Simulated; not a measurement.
Free-standing sheets of WS2, 1H layer and PtS2, 1T layer are relaxed with DFT-r²SCAN+D4 with PAW potentials, and their levels computed with HSE06. Aligned at the vacuum level, what band offsets and what type of junction result?

WS2: VBM -6.13, CBM -3.81 eV; PtS2: VBM -7.05, CBM -4.36 eV. Valence offset 0.92 eV (WS2 higher), conduction offset 0.55 eV (PtS2 lower): type II (staggered).

Mismatch of the primitive lattice constants: 3.172 against 3.527 Å, 10.1 %.

Natural alignment of Kohn–Sham levels: no interface dipole, strain or quasiparticle shift.

All cells were relaxed under the symmetry of their starts (and spin orders); stability against distortions was not tested throughout. Rows with no word on spin ran without spin polarisation. Scalar-relativistic: spin–orbit coupling is off unless named, which matters more the heavier the elements.

Potentials: the later of the program's two PAW sets.

Edges and masses are those of Kohn–Sham bands, whose gap is no quasiparticle gap.
